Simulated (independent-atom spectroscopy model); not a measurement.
Calculated: angle-resolved photoelectron peak ratio of a uniform film on a substrate, with effective attenuation lengths from TPP-2M inelastic mean free paths (nominal band gaps) corrected for elastic scattering by the single-scattering albedo, Dirac-Hartree-Slater cross sections, magic-angle geometry in the dipole approximation. Angles are from the surface normal. Film LiNbO₃ (4.31 g/cm³) on Si (2.33 g/cm³), photon energy 1486.7 eV, peaks O 1s (film) and Si 2s (substrate).

Attenuation lengths: 1.72 nm for the film peak in the film, 2.28 nm for the substrate peak in the film and 2.75 nm in the substrate.

Q: The model is R = R∞·[1 − exp(−d/(L_f cos θ))]/exp(−d/(L_s cos θ)), with L_f and L_s the lengths of the film and substrate peaks in the film, and R∞ = 2.010 the ratio of the two bulk signals. How thick is the film?

```csv
emission angle (°),film/substrate ratio
0,5.51
10,5.65
20,6.10
30,7.02
40,8.78
45,10.2
50,12.5
55,16.1
```

A: d = 2.8 nm. At normal emission 1 − exp(−d/L_f) = 0.804 and exp(−d/L_s) = 0.293, which gives R ≈ 5.51.
